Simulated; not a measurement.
Li2ZrN2 and its competing phases

All numbers below come from DFT PBE, scalar-relativistic, plane waves, PAW. Settings: cutoff 420 eV, Γ-centred meshes spaced at most about 0.3 Å⁻¹ (2π included), Gaussian smearing. No spin polarisation.

The zero of energy is the elements' standard structures at the same level (N₂ as a molecule); no fitted shifts are applied.

All energies are static (0 K, no zero-point motion). No dispersion correction is applied, so the spacing and binding between layers, chains or molecules are poorly described (P-6m2), and this can change margins and order among such cells.

The competitors are the elements and 7 reference phases of this chemical system (from databases or known types: Li2ZrN2, Li3N, LiZr2N3, Zr2N, Zr3N2, Zr3N4, ZrN), relaxed at the same level; other known phases may be missing.

The candidate was reached from: random cell.

```xyz
5
Lattice="3.1823 0.0000 0.0000 -1.5912 2.7560 0.0000 0.0000 0.0000 7.9988" Properties=species:S:1:pos:R:3 pbc="T T T"
Li    1.5912    0.9187    2.1951
Li    1.5912    0.9187    5.8036
Zr    0.0000    0.0000    0.0000
N     0.0000    1.8373    1.3150
N     0.0000    1.8373    6.6838
```

Q: Is it stable, and against what?

A: Not the lowest form: another structure of the same formula lies lower. Its formation energy is -0.897 eV/atom. The lowest competing phase at this composition is this:

```json
{"phase": "Li2ZrN2", "space group": "P-3m1 (No. 164)", "source": "Materials Project", "share of atoms": "1.0000", "ΔE_f (eV/atom)": "-1.135"}
```

The candidate lies 0.24 eV/atom above this phase. The candidate matches no cell in the subsets of the Crystallography Open Database and the Materials Project at hand. A phase this far over the hull is unlikely to be made.
